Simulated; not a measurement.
# LuRuC: reading a single point

```
Ru C Lu
1.0
     6.45120    0.00000    0.00000
     0.00000    3.99879    0.00000
     0.00000    0.00000    6.85869
Ru C Lu
4 4 4
Direct
  0.15800 0.25000 0.56200
  0.34200 0.75000 0.06200
  0.65800 0.25000 0.93800
  0.84200 0.75000 0.43800
  0.79400 0.25000 0.61200
  0.70600 0.75000 0.11200
  0.29400 0.25000 0.88800
  0.20600 0.75000 0.38800
  0.49500 0.25000 0.30900
  0.00500 0.75000 0.80900
  0.99500 0.25000 0.19100
  0.50500 0.75000 0.69100
```

Single point with PBE, no spin polarisation. Cutoff 420 eV, PAW datasets, 5×9×5 Γ-centred k mesh, fermi-dirac filling (width 0.1 eV).

(1) Describe some of the short contacts.

(2) Is there a gap?

(3) Where is the largest force?

(4) Is the cell too large or too small?

(5) Is it stable against the elements?

Origin: a known structure type with other elements, at an estimated volume, so it need not be a known compound. Caveats: many states at the Fermi level without spin polarisation, so a magnetic state may lie lower.

Results:

(1) Ru–C at 2.35 Å: least valence density 0.47 e/Å³ and ELF 0.30 there. Ru–Lu at 2.75 Å: least valence density 0.31 e/Å³ and ELF 0.19 there. C–Lu at 2.77 Å: least valence density 0.19 e/Å³ and ELF 0.11 there. These are pseudo-fields; inside the PAW spheres they differ from the all-electron ones.

(2) It is a metal, with about 10 states/eV a cell as the mean within 0.25 eV of the Fermi level, mostly Ru d (51 %), Lu d (23 %) and C p (19 %).

(3) The largest is on Lu11 (and as large on other atoms): 0.79 eV/Å, components (0.57, 0.00, -0.55). It makes 112° with the line to a nearest neighbour, Ru1 at 2.75 Å.

(4) The pressure is -11.8 GPa (compression positive), so with the atoms held at these fractions the cell would first shrink. The principal stresses -19.1, -11.5, -4.8 GPa differ, so its shape would change too.

(5) 0.28 eV an atom against the elements' usual phases (free molecules for gases, crystals otherwise, with no correction for O₂ or N₂), so at this geometry it isn't bound against them. Relaxing would lower it.

The run behind this (12 atoms in its input) took 4.8 min (wall time) on one thread (processor not recorded). The program was a development build.
